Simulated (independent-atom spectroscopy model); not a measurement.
## X-ray reflectivity of Ru / IrO₂ / SrTiO₃ / SiO₂

Calculated: specular X-ray reflectivity by Parratt recursion with Névot-Croce roughness and Henke factors; no beam divergence or background; θ is the grazing angle of incidence, not 2θ. Photon energy 17479.3 eV; layers from the top.

| layer | density (g/cm³) | thickness (nm) | roughness of its top (nm) |
| --- | --- | --- | --- |
| Ru | 11.45 | 38.1 | 0.98 |
| IrO₂ | 10.39 | 2.33 | 0.61 |
| SrTiO₃ | 4.38 | 6.89 | 0.15 |
| SiO₂ | 2.2 | substrate | 0.33 |

```
θ (°)  log₁₀ R
 0.06    -0.01
 0.07    -0.01
 0.08    -0.01
 0.09    -0.01
  0.1    -0.01
 0.11    -0.01
 0.12    -0.01
 0.13    -0.01
 0.14    -0.02
 0.15    -0.02
 0.16    -0.02
 0.17    -0.03
 0.18    -0.03
 0.19    -0.04
  0.2    -0.06
 0.21    -0.25
 0.22    -0.45
 0.23    -1.23
 0.24    -0.83
 0.25    -1.02
 0.26    -2.07
 0.27    -1.15
 0.28    -1.29
 0.29    -2.68
  0.3    -1.64
 0.31    -1.45
 0.32    -1.97
 0.33    -2.92
 0.34    -1.86
 0.35    -1.85
 0.36    -2.49
 0.37    -3.09
 0.38    -2.25
 0.39    -2.24
  0.4    -2.76
 0.41    -3.55
 0.42    -2.78
 0.43    -2.64
 0.44    -2.88
 0.45    -3.52
 0.46    -3.57
 0.47    -3.08
 0.48    -2.99
 0.49    -3.28
  0.5    -4.55
 0.51    -3.62
 0.52    -3.14
 0.53    -3.18
 0.54    -3.78
 0.55    -4.24
 0.56    -3.37
 0.57    -3.22
 0.58    -3.49
 0.59    -4.15
  0.6    -3.68
 0.61    -3.38
 0.62    -3.46
 0.63    -3.89
 0.64    -4.06
 0.65    -3.69
```

The reflectivity stays below one half from 0.22° on. Away from its ends the grid shows 11 minima deeper than 0.02 in log₁₀ R, and log₁₀ R is -3.7 at 0.65°.
